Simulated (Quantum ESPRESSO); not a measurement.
```xyz
4
Lattice="3.8634 0.0000 0.0000 -1.9317 3.3458 0.0000 0.0000 0.0000 6.3697" Properties=species:S:1:pos:R:3 pbc="T T T"
Si     1.9317     1.1153     5.5716
Si     0.0000     2.2305     2.3868
Ge     1.9317     1.1153     3.1868
Ge     0.0000     2.2305     0.0019
```

The PBEsol cell relaxed from Materials Project entry mp-978534 was given an isotropic strain of -1 % on all lattice vectors, and the atoms were relaxed again.

Question: What does PBE (stringent potentials; Quantum ESPRESSO, PseudoDojo norm-conserving, 124 Ry, scalar-relativistic) give for the electronic structure near the Fermi level?

Answer: The PBE gap is indirect, 0.39 eV, from Γ to M; the smallest direct gap is 0.54 eV. Spin-orbit splittings are left out.

The structure is a Materials Project entry; no match was found in the copy of COD used, and its stability was not checked.
